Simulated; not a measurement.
## YHg$_{3}$ in the program, vacancy hop by nudged elastic band

Run with:

```bash
dft run input.yaml --threads 4 --pin off --max-ram 8192MiB --backend cpu --events-out ev --progress --plain --runs-dir out
```

Input:

```yaml
crystal:
  lattice:
    - [3.260255, 5.646925, 0.0]
    - [-3.260255, 5.646925, 0.0]
    - [0.0, 0.0, 9.709488]
  atoms:
    - { symbol: "Y", position: [0.32779826, 0.33361666, 0.12694949] }
    - { symbol: "Y", position: [0.67200931, 0.66345568, 0.37581711] }
    - { symbol: Hg, position: [0.17027177, 0.66845555, 0.37830366] }
    - { symbol: Hg, position: [0.33455735, 0.83480449, 0.12437539] }
    - { symbol: Hg, position: [0.16932609, 0.16735873, 0.37890135] }
    - { symbol: Hg, position: [0.82903174, 0.33696006, 0.12363951] }
    - { symbol: Hg, position: [0.66324584, 0.1678779, 0.37456903] }
    - { symbol: "Y", position: [0.33708759, 0.33404836, 0.62600761] }
    - { symbol: "Y", position: [0.66887482, 0.66624742, 0.8759786] }
    - { symbol: Hg, position: [0.83693215, 0.83116612, 0.63029863] }
    - { symbol: Hg, position: [0.16442115, 0.664171, 0.87597967] }
    - { symbol: Hg, position: [0.34060159, 0.82730832, 0.62276471] }
    - { symbol: Hg, position: [0.1730119, 0.16423195, 0.87734306] }
    - { symbol: Hg, position: [0.82550499, 0.33856245, 0.62225771] }
    - { symbol: Hg, position: [0.66725416, 0.16946253, 0.87502383] }
kpoints:
  mp_grid: { grid: [3, 3, 2] }
magnetization:
  spin_polarized: false
scf:
  occupations: { method: gaussian, width: 0.1 }
hamiltonian:
  pseudopotentials: { kind: paw }
  xc: pbe
basis:
  ecutwfc: 420
neb:
  images: 3
  relax_end_points: true
  climbing: true
  f_tol: 0.1
  max_iterations: 40
  order_check: false
  final_atoms:
    - { symbol: "Y", position: [0.32779826, 0.33361666, 0.12694949] }
    - { symbol: "Y", position: [0.67200931, 0.66345568, 0.37581711] }
    - { symbol: Hg, position: [0.17027177, 0.66845555, 0.37830366] }
    - { symbol: Hg, position: [0.33455735, 0.83480449, 0.12437539] }
    - { symbol: Hg, position: [0.16932609, 0.16735873, 0.37890135] }
    - { symbol: Hg, position: [0.82903174, 0.33696006, 0.12363951] }
    - { symbol: Hg, position: [0.66324584, 0.1678779, 0.37456903] }
    - { symbol: "Y", position: [0.33708759, 0.33404836, 0.62600761] }
    - { symbol: "Y", position: [0.66887482, 0.66624742, 0.8759786] }
    - { symbol: Hg, position: [0.83693215, 0.83116612, 0.63029863] }
    - { symbol: Hg, position: [0.16442115, 0.664171, 0.87597967] }
    - { symbol: Hg, position: [0.34060159, 0.82730832, 0.62276471] }
    - { symbol: Hg, position: [0.1730119, 0.16423195, 0.87734306] }
    - { symbol: Hg, position: [0.82550499, 0.33856245, 0.62225771] }
    - { symbol: Hg, position: [0.83436181, -0.16558897, 1.12646663] }
```

Origin of the cell: a database entry, scaled a little.

The cell is 1×1×2 cells of YHg3 with one Hg taken out; atom 15 (Hg) hops into the empty site, 3.09 Å away before the end points are relaxed. All atoms were shaken by about 0.02 Å first.

Output (shortened):

```
Warning: neb: disabling space-group detection — the band's intermediate images generally break the endpoint symmetry, so no spatial operation reduces the k-mesh or symmetrises the density, ex […]
Pseudopotentials: kind: paw
Pseudopotential: Y, paw, valence charge 11, recommended cutoff 420 eV (normal), Y.paw
Pseudopotential: Hg, paw, valence charge 20, recommended cutoff 420 eV (normal), Hg.paw
Functional definition: PBE
  exchange = pbe_x(kappa = kappa, mu = beta*pi^2/3)
  correlation = pbe_c(beta = beta)
parallel-image band execution: 3 concurrent image workers
NEB image 0
Crystal: 15 atoms, lattice volume = 357.511 Å³
Basis set: ecut = 420 eV, 6957 PW (Γ), exchange–correlation on 90×90×144 points (8 copies of the dense FFT grid, shifted against one another)
Bands: 159, of which v1, the nominal top of the filled ones, is band 132 counted from 1 (131 counted from 0)
[… 6 lines left out …]
Initial density: superposition of atomic densities (neutral atoms: chi_scale 0, normalization atom), corrected by the library's trained network
Functional: x = pbe(κ = 0.804, μ = 0.219515), c = pbe(β = 0.066725)
SCF iter   1: F=—  HF=-167347.437359 eV  Δρ=2.14e-3  dr2=2.72e-2  defer=31
SCF iter   2: F=—  HF=-167347.443460 eV  Δρ=1.06e-3  dr2=5.84e-3  defer=34
SCF iter   3: F=—  HF=-167347.443250 eV  Δρ=7.89e-4  dr2=3.31e-3  defer=34
[… 2 lines left out …]
SCF iter   6: F=—  HF=-167347.442247 eV  Δρ=2.15e-5  dr2=2.58e-6  defer=34
SCF iter   7: F=—  HF=-167347.442247 eV  Δρ=6.58e-6  dr2=2.15e-7  defer=34
SCF iter   8: F=-167347.442247 eV  HF=-167347.442247 eV  Δρ=3.21e-6  dr2=4.43e-8
NEB iter   1: max|band force component| = 1.363e0 eV/Å  barrier→ = 0.9145 eV  barrier← = 0.9138 eV  Δτ_max = 0.2000 Å  (44 SCF iters)
NEB iter   2: max|band force component| = 3.624e-1 eV/Å  barrier→ = 0.3930 eV  barrier← = 0.3924 eV  CI = image 2  Δτ_max = 0.0730 Å  (24 SCF iters)
NEB iter   3: max|band force component| = 8.231e-2 eV/Å  barrier→ = 0.3103 eV  barrier← = 0.3096 eV  CI = image 2  Δτ_max = 0.0500 Å  (22 SCF iters)
NEB iter   4: max|band force component| = 8.993e-2 eV/Å  barrier→ = 0.2944 eV  barrier← = 0.2938 eV  CI = image 2  Δτ_max = 0.0438 Å  (8 SCF iters)
NEB iter   5: max|band force component| = 1.928e-1 eV/Å  barrier→ = 0.2856 eV  barrier← = 0.2849 eV  CI = image 2  Δτ_max = 0.0896 Å  (8 SCF iters)
NEB iter   6: max|band force component| = 7.494e-2 eV/Å  barrier→ = 0.2720 eV  barrier← = 0.2713 eV  CI = image 2  Δτ_max = 0.0617 Å  (24 SCF iters)
NEB iter   7: max|band force component| = 1.841e-1 eV/Å  barrier→ = 0.2665 eV  barrier← = 0.2659 eV  CI = image 2  Δτ_max = 0.0958 Å  (8 SCF iters)
NEB iter   8: max|band force component| = 5.853e-2 eV/Å  barrier→ = 0.2649 eV  barrier← = 0.2642 eV  CI = image 2  Δτ_max = 0.0000 Å  (22 SCF iters)
--- NEB band (5 images, 8 band iterations, 160 SCF iterations, 44 more in tests of the images' electronic states and relaxations of end points) ---
  forward barrier  = 0.264859 eV
  backward barrier = 0.264226 eV
  lagrangian_above_aufbau_ev (what the smearing adds, to first order; not taken off the barriers): saddle image -0.023907 eV, end points -0.022199 and -0.022804 eV
  climbing image's point = of an order that was not read
  energies are F+E_penalty+E_count in eV, relative to image 0
  image     s (Å)  Δ vs image 0  max|band force component| (eV/Å)
      0    0.0000      0.000000                                 —
      1    0.8536      0.149013                          5.853e-2
  *   2    1.7070      0.264859                          2.016e-2
      3    2.5514      0.152354                          5.621e-2
      4    3.3961      0.000633                                 —
```

The converged band:

| image | path over all atoms (Å) | ΔF (eV) | Hg x | y | z (Å) |
| --- | --- | --- | --- | --- | --- |
| 0 | 0.00 | 0.000 | 1.72 | 4.70 | 8.58 |
| 1 | 0.85 | 0.149 | 2.03 | 4.41 | 9.04 |
| 2 | 1.71 | 0.265 | 2.38 | 4.12 | 9.72 |
| 3 | 2.55 | 0.152 | 2.80 | 3.96 | 10.38 |
| 4 | 3.40 | 0.001 | 3.20 | 3.85 | 10.85 |

Relaxed start, forces in eV/Å:

```xyz
15
Lattice="3.260 5.647 0.000 -3.260 5.647 0.000 0.000 0.000 9.709" Properties=species:S:1:pos:R:3:forces:R:3 pbc="T T T" image=0
Y     0.002    3.779    1.222    0.000    0.003    0.000
Y     0.003    7.587    3.556    0.000   -0.003    0.000
Hg   -1.716    4.698    3.571    0.000   -0.003   -0.002
Hg   -1.681    6.583    1.222    0.007    0.002    0.000
Hg    0.003    1.875    3.695    0.000    0.001    0.001
Hg    1.688    6.582    1.222   -0.008    0.002    0.000
Hg    1.720    4.698    3.571    0.001   -0.004   -0.002
Y     0.002    3.785    6.077    0.000    0.002    0.001
Y     0.003    7.586    8.597    0.000   -0.003    0.001
Hg    0.002    9.438    6.077    0.000   -0.001    0.000
Hg   -1.716    4.698    8.583    0.000   -0.003    0.002
Hg   -1.588    6.569    6.077    0.000    0.004    0.000
Hg    0.003    1.875    8.459    0.000    0.002   -0.002
Hg    1.594    6.569    6.077    0.000    0.004    0.000
Hg    1.720    4.698    8.583    0.001   -0.004    0.002
```

Highest image (2), forces in eV/Å:

```xyz
15
Lattice="3.260 5.647 0.000 -3.260 5.647 0.000 0.000 0.000 9.709" Properties=species:S:1:pos:R:3:forces:R:3 pbc="T T T" image=2
Y    -0.418    3.872    1.252    0.012    0.002   -0.001
Y     0.064    7.540    3.680   -0.003    0.006   -0.006
Hg   -1.914    4.792    3.686   -0.005    0.000   -0.003
Hg   -1.570    6.794    1.203    0.006   -0.001    0.011
Hg    0.053    1.946    3.630    0.004    0.005    0.019
Hg    1.698    6.603    1.292   -0.006   -0.004   -0.008
Hg    1.610    4.618    3.487    0.001   -0.006    0.012
Y    -0.022    3.826    6.048    0.004    0.001    0.006
Y     0.301    7.221    8.476   -0.002    0.011    0.001
Hg   -0.065    9.349    6.240   -0.005   -0.002   -0.012
Hg   -1.651    4.772    8.436   -0.001   -0.007    0.008
Hg   -1.603    6.666    6.098    0.003    0.004   -0.020
Hg    0.148    2.038    8.525   -0.006    0.003   -0.010
Hg    1.847    6.386    6.042    0.003   -0.004    0.003
Hg    2.380    4.125    9.716   -0.006   -0.009    0.000
```

Relaxed end, forces in eV/Å:

```xyz
15
Lattice="3.260 5.647 0.000 -3.260 5.647 0.000 0.000 0.000 9.709" Properties=species:S:1:pos:R:3:forces:R:3 pbc="T T T" image=4
Y     0.030    3.785    1.139    0.011    0.005   -0.007
Y     0.029    7.550    3.651   -0.015   -0.009    0.000
Hg   -1.640    4.674    3.650    0.004    0.006    0.001
Hg   -1.625    6.598    1.263    0.005   -0.004   -0.001
Hg   -0.035    1.892    3.650    0.004    0.003    0.003
Hg    1.669    6.497    1.142   -0.005    0.005    0.005
Hg    1.632    4.710    3.650    0.009    0.005    0.002
Y     0.031    3.784    6.162    0.008    0.008    0.009
Y     0.028    7.548    8.506   -0.005   -0.001    0.000
Hg   -0.060    9.497    6.161   -0.002   -0.008   -0.010
Hg   -1.654    4.757    8.505   -0.012    0.009    0.000
Hg   -1.623    6.596    6.039    0.001    0.000    0.000
Hg    0.028    1.838    8.505    0.001   -0.013    0.000
Hg    1.667    6.501    6.159   -0.002   -0.001   -0.008
Hg    3.202    3.847   10.852   -0.002   -0.004    0.007
```

Barrier of this path: 0.26 eV forwards, 0.26 eV backwards, after 8 band iterations.

Caveats: no spin-orbit coupling, though heavy elements are present; the k mesh is coarse if the cell is a metal; a small cell with a neutral vacancy and no spin, whose shape can make like sites unlike; the cell is held at a rescaled volume, and strain moves barriers; the hop was drawn among near neighbours and need not be the easiest path; few images and a loose tolerance, and neither the top nor the ends were tested for their order.

Time: 8.5 min on 4 threads of Arm Neoverse V1 (shared host), peak memory 2.7 GiB, from the program's own first density.
